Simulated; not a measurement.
Values for one crystal, relaxed and computed with DFT-r²SCAN with PAW potentials; other levels are named.

```yaml
volume_per_atom: 20.27 Å³
electronic_character: metallic (no gap)
hill_bulk_and_shear_moduli: 134 and 25.2 GPa
mechanical_stability: stable (all eigenvalues of C positive)
Poisson's ratio: 0.41
Bulk modulus (Birch–Murnaghan fit): 134 GPa
Pressure derivative B′: 3.3
```

Task: Pick the material that matches.
(A) TiAl, CsCl type
(B) ReW, CsCl type
(C) ZrTa, CsCl type
(D) AlRh, CsCl type

Result: C, ZrTa, CsCl type

Space group Pm-3m (CsCl type). The start of the workflow was typed in or built on a structure type; neither database checked (COD, Materials Project) lists it. Whether it is the stable phase at ambient conditions was not checked. Symmetry was held in the r²SCAN relaxation; whether a distortion lowers the energy is not shown. The run is not spin-polarised. Its formation energy is positive at this level, so this ordered compound is unstable against separation into the elements at zero temperature. As this level gives no gap, shear constants depend on the k-mesh and smearing (Fermi–Dirac, 0.1 eV here). Scalar-relativistic: spin–orbit coupling is off unless named, which matters more the heavier the elements.

Potentials: the earlier of the program's two PAW sets. The files were generated under PBE; for other functionals the program regenerates the frozen cores, and for LDA and PBEsol the local potential too.
